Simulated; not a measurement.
LaOF in space group P4/nmm (No. 129; La on 2c, O on 2b, F on 2a) at seven volumes, DFT-PBE with PAW potentials, shape and atoms relaxed at each. One row is withheld.

```
V (Å³/atom)  P (GPa)  gap on the k-mesh (eV)
-----------  -------  ----------------------
14.911             ?                       ?
15.403          7.44                    4.71
15.894          3.41                    4.65
16.386          0.01                    4.60
16.877         -2.87                    4.54
17.369         -5.31                    4.48
17.860         -7.36                    4.42
```

Q: Fit the shown pressures and predict the withheld one.

A: P = (3/2)B₀(x^(7/2) − x^(5/2))[1 + (3/4)(B′ − 4)(x − 1)] with x = (V₀/V)^(2/3). Least squares on the six rows gives V₀ = 16.387 Å³/atom, B₀ = 104 GPa, B′ = 4.60. At V = 14.911, x = 1.0649 and P = 12.20 GPa. The run itself gave 12.20 GPa.

Q: Do the same for the gap.

A: A parabola in y = ln(V/V₀) gives E_g = 4.60 + (-1.9)y + (-2)y² eV; at y = -0.0944 that is 4.76 eV. The run gave 4.76 eV.

The workflow started from a Materials Project entry (that database holds measured and hypothetical structures alike); the Crystallography Open Database copy checked does not list it. COD files the formula under space group No. 166, so this cell is another polymorph or a model. Whether it is the stable phase at ambient conditions was not checked. The PBE relaxation kept the symmetry of its start; its stability against distortions is not shown here. Scalar-relativistic: spin–orbit coupling is off unless named, which matters more the heavier the elements.

Potentials: the later of the program's two PAW sets.
